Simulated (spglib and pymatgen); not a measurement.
Space group Pm-3m (No. 221); a = b = c = 3.9677 Å, α = β = γ = 90.00°

```tsv
atom	site	symmetry	x	y	z
Pd	3c	4/mm.m	0.0000	0.5000	0.5000
Au	1a	m-3m	0.0000	0.0000	0.0000
```

Q: List the strongest reflections for neutron radiation (λ = 1.5401 Å).

A: Simulated powder pattern, neutron, λ = 1.5401 Å (kinematic, ideal powder, no thermal factors, coherent scattering alone; the 30 strongest lines at most, above 1 %, up to 2θ = 90°):

| 2θ (°) | d (Å) | I/Imax (%) | hkl |
|---|---|---|---|
| 31.86 | 2.806 | 1.0 | (110) |
| 39.29 | 2.291 | 99 | (111) |
| 45.68 | 1.984 | 57 | (200) |
| 66.59 | 1.403 | 63 | (220) |
| 80.14 | 1.196 | 100 | (311) |
| 84.49 | 1.145 | 32 | (222) |

The structure is the DFT-relaxed one (GGA, GGA+U or r2SCAN) of Materials Project entry mp-999298. Worked out with spglib and pymatgen to 0.01 Å.
